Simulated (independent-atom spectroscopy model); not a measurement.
## X-ray reflectivity of Ti / La₂O₃ / Cu / CdTe / SiO₂

Calculated: specular X-ray reflectivity by Parratt recursion with Névot-Croce roughness and Henke factors; no beam divergence or background; θ is the grazing angle of incidence, not 2θ. Photon energy 10000 eV; layers from the top.

| layer | density (g/cm³) | thickness (nm) | roughness of its top (nm) |
| --- | --- | --- | --- |
| Ti | 4.4 | 2.4 | 0.36 |
| La₂O₃ | 5.73 | 7.75 | 0.65 |
| Cu | 7.9 | 8.75 | 0.44 |
| CdTe | 5.16 | 6.63 | 0.55 |
| SiO₂ | 2.2 | substrate | 0.29 |

| θ (°) | log₁₀ R |
| --- | --- |
| 0.08 | -0.02 |
| 0.11 | -0.03 |
| 0.14 | -0.04 |
| 0.17 | -0.06 |
| 0.2 | -0.08 |
| 0.23 | -0.12 |
| 0.26 | -0.22 |
| 0.29 | -0.51 |
| 0.32 | -1.63 |
| 0.35 | -1.91 |
| 0.38 | -1.45 |
| 0.41 | -1.39 |
| 0.44 | -1.54 |
| 0.47 | -2.03 |
| 0.5 | -2.90 |
| 0.53 | -2.41 |
| 0.56 | -2.28 |
| 0.59 | -2.63 |
| 0.62 | -3.62 |
| 0.65 | -2.88 |
| 0.68 | -2.56 |
| 0.71 | -2.62 |
| 0.74 | -2.94 |
| 0.77 | -3.31 |
| 0.8 | -3.36 |
| 0.83 | -3.48 |
| 0.86 | -3.97 |
| 0.89 | -4.16 |
| 0.92 | -3.80 |
| 0.95 | -3.93 |
| 0.98 | -5.03 |
| 1.01 | -4.00 |
| 1.04 | -3.42 |
| 1.07 | -3.28 |
| 1.1 | -3.42 |
| 1.13 | -3.92 |
| 1.16 | -5.27 |
| 1.19 | -4.33 |
| 1.22 | -4.07 |
| 1.25 | -4.33 |
| 1.28 | -5.16 |
| 1.31 | -4.68 |
| 1.34 | -4.29 |
| 1.37 | -4.30 |
| 1.4 | -4.48 |
| 1.43 | -4.38 |
| 1.46 | -4.19 |
| 1.49 | -4.22 |
| 1.52 | -4.58 |
| 1.55 | -5.92 |
| 1.58 | -5.13 |
| 1.61 | -4.63 |
| 1.64 | -4.68 |
| 1.67 | -5.25 |
| 1.7 | -5.74 |
| 1.73 | -4.86 |
| 1.76 | -4.63 |
| 1.79 | -4.74 |
| 1.82 | -5.17 |
| 1.85 | -5.59 |

The reflectivity stays below one half from 0.29° on. Away from its ends the grid shows 10 minima deeper than 0.02 in log₁₀ R, and log₁₀ R is -5.6 at 1.85°.
